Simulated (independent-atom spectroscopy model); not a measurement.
**Photoelectron survey of ZrSn₂**

Material: ZrSn₂, density 7.966 g/cm³ (from a DFT-relaxed cell). Simulated survey. Each area is atoms × Dirac-Hartree-Slater cross section × dipole angular factor (unpolarised light) × TPP-2M mean free path, with flat transmission and tabulated elemental binding energies, so there are no chemical shifts. The TPP-2M gap parameter is set to 0, which shortens the paths if the solid is an insulator. Listed are full shells bound by more than 14 eV, with kinetic energy above 150 eV and area above 1 % of the strongest (a doublet is listed only if both partners pass the cuts on binding and kinetic energy, and then whole if its stronger partner passes 1 %); Auger lines and the 2s levels of N, O and F are left out, and shallow levels are bands in real solids.

Conditions: photon energy 1253.6 eV, 54.7° between source and analyser.

Peaks as binding energy (eV) (assignment, relative intensity): 23.9 (Sn 4d5/2, 14.9), 24.9 (Sn 4d3/2, 10.4), 27.1 (Zr 4p3/2, 2.9), 28.5 (Zr 4p1/2, 1.5), 50.6 (Zr 4s, 1.5), 83.6 (Sn 4p, 21.2), 137.1 (Sn 4s, 6.0), 178.8 (Zr 3d5/2, 19.0), 181.1 (Zr 3d3/2, 13.0), 329.8 (Zr 3p3/2, 17.7), 343.5 (Zr 3p1/2, 8.9), 430.3 (Zr 3s, 6.4), 484.9 (Sn 3d5/2, 100.0), 493.2 (Sn 3d3/2, 68.3), 714.6 (Sn 3p3/2, 41.6), 756.5 (Sn 3p1/2, 18.7), 884.7 (Sn 3s, 11.1).

Task: How do the shares of the listed intensity compare with the atomic fractions?

Result: Sn: 80.5 % of the intensity, 66.7 % of the atoms; Zr: 19.5 % of the intensity, 33.3 % of the atoms. Subshell cross sections and mean free paths differ from peak to peak.
